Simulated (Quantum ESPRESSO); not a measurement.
Field gradients of Na3BrCl2 from the PAW reconstruction of the field gradient on a scalar-relativistic PBE ground state (a modified build of Quantum ESPRESSO, JTH datasets), 30 Ha, k-mesh 7×7×3 through Γ:

```
Na3BrCl2
1.0
    4.02916     0.00000     0.00000
   -2.01458     3.48935     0.00000
    0.00000     0.00000     9.87365
Na Br Cl
3 1 2
Cartesian
  0.00000   0.00000   4.93682
  0.00000   2.32624   1.75840
  2.01458   1.16312   8.11525
  0.00000   0.00000   0.00000
  0.00000   2.32624   6.52708
  2.01458   1.16312   3.34657
```
The cell comes from the Materials Project (a computed structure). It is Na3BrCl2 in P-3m1; whether this form has been observed was not checked. Stability against distortions was not tested.

Vzz is the sum of three terms, each taken along its main axis: the smooth valence density, the ions (nucleus and frozen core) with the augmentation charges of all other spheres, and the all-electron minus smooth density in the atom's own sphere. The split hangs on the datasets.  Cores are frozen. Against all-electron runs on small test molecules, this scheme's |Vzz| missed by −5 % on Br, −3 to −9 % on Cl.

| site | smooth valence density | ions and other spheres | own sphere | Vzz (a.u.) |
|---|---|---|---|---|
| Br (atom 4) | -0.019 | 0.026 | ? | ? |
| Cl (atoms 5, 6) | 0.010 | -0.014 | ? | ? |

Q: Fill in the missing entries.

A: 
- Br (atom 4), own sphere: 0.292
- Br (atom 4), Vzz (a.u.): 0.299
- Cl (atoms 5, 6), own sphere: -0.059
- Cl (atoms 5, 6), Vzz (a.u.): -0.063
